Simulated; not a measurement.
# Hf2Ga: hydrostatic pressure series

All numbers below come from DFT r2SCAN, scalar-relativistic, plane waves, PAW. Settings: 500 eV cutoff, 8×8×8 k-mesh, Gaussian smearing of 0.10 eV, no spin polarisation.

Starting point, cell and atoms relaxed:

```xyz
6
Lattice="-3.3371 3.3371 2.6375 3.3371 -3.3371 2.6375 3.3371 3.3371 -2.6375" Properties=species:S:1:pos:R:3 pbc="T T T"
Hf    4.3670    1.0299    0.0000
Hf    2.3072    1.0299    2.6375
Hf   -1.0299    2.3072    2.6375
Hf    1.0299    2.3072    0.0000
Ga    0.0000    0.0000    3.9563
Ga    0.0000    0.0000    1.3188
```

Cell and atoms are relaxed at each pressure within the symmetry of the start, at zero temperature, so transitions that lower the symmetry aren't seen. The k-mesh given is that at zero pressure and may differ at others. a, b and c are the lengths of the cell vectors above. ΔH is E + PV over the energy at zero pressure.

Spin–orbit coupling is left out, which can shift energies with elements as heavy as these.

| P (GPa) | V (Å³/atom) | V/V0 | a (Å) | b (Å) | c (Å) | α (°) | β (°) | γ (°) | ΔH (eV/atom) |
| --- | --- | --- | --- | --- | --- | --- | --- | --- | --- |
| -3 | 20.08 | 1.025 | 5.453 | 5.453 | 5.453 | 103.7 | 103.7 | 121.7 | -0.371 |
| 0 | 19.58 | 1.000 | 5.406 | 5.406 | 5.406 | 103.8 | 103.8 | 121.6 | 0.000 |
| 3 | 19.14 | 0.977 | 5.365 | 5.365 | 5.365 | 103.8 | 103.8 | 121.5 | 0.362 |

Timing: 3 of the runs behind this (inputs of 6 atoms) took 7.9 to 8.8 min of wall time each, on one thread of Arm Neoverse N1 or Arm Neoverse V2. Among them: r2SCAN cell relaxation, 7.9 min. Launch command: `dft run input.yaml --threads 1 --pin off --max-ram 2560MiB --backend cpu --events-out ev --progress --plain --runs-dir out`. The hosts were shared, so the times are rough. The program was a development build.
